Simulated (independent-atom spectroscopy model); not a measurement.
Simulated: angle-resolved photoelectron peak ratio of a uniform film on a substrate, with effective attenuation lengths from TPP-2M inelastic mean free paths (nominal band gaps) corrected for elastic scattering by the single-scattering albedo, Dirac-Hartree-Slater cross sections, magic-angle geometry in the dipole approximation. Angles are from the surface normal. Film BN (2 g/cm³) on Si (2.33 g/cm³), photon energy 1486.7 eV, peaks N 1s (film) and Si 2s (substrate).

Attenuation lengths: 2.87 nm for the film peak in the film, 3.42 nm for the substrate peak in the film and 2.75 nm in the substrate.

Q: The model is R = R∞·[1 − exp(−d/(L_f cos θ))]/exp(−d/(L_s cos θ)), with L_f and L_s the lengths of the film and substrate peaks in the film, and R∞ = 1.905 the ratio of the two bulk signals. How thick is the film?

```
emission angle (°)  film/substrate ratio
                 0                  34.4
                10                  36.1
                20                  41.8
                30                  54.8
                40                  85.9
                45                   118
                50                   180
```

A: d = 10 nm. At normal emission 1 − exp(−d/L_f) = 0.969 and exp(−d/L_s) = 0.0536, which gives R ≈ 34.4.
